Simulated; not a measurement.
Here is the system:

SiO$_{2}$:
```yaml
crystal:
  lattice:
    - [4.92016, 0.00000, 0.00000]
    - [-2.46008, 4.26098, 0.00000]
    - [0.00000, 0.00000, 5.41609]
  atoms:
    - { symbol: Si, position: [0.46893, 0.00000, 0.83333] }
    - { symbol: Si, position: [0.00000, 0.46893, 0.16667] }
    - { symbol: Si, position: [0.53107, 0.53107, 0.50000] }
    - { symbol: O, position: [0.41314, 0.26908, 0.71546] }
    - { symbol: O, position: [0.73092, 0.14406, 0.04879] }
    - { symbol: O, position: [0.85594, 0.58686, 0.38213] }
    - { symbol: O, position: [0.14406, 0.73092, 0.95121] }
    - { symbol: O, position: [0.26908, 0.41314, 0.28454] }
    - { symbol: O, position: [0.58686, 0.85594, 0.61787] }
```

This is the r²SCAN-relaxed structure.

Problem. All from the unnamed program at the r²SCAN level (PAW), unless another level is named. Predict the Bader charges.

Solution. Si +3.37, O -1.68 e.

Space group P3_121. The cell was relaxed with r²SCAN under the symmetry of its start.

Potentials: the later of the program's two PAW sets.
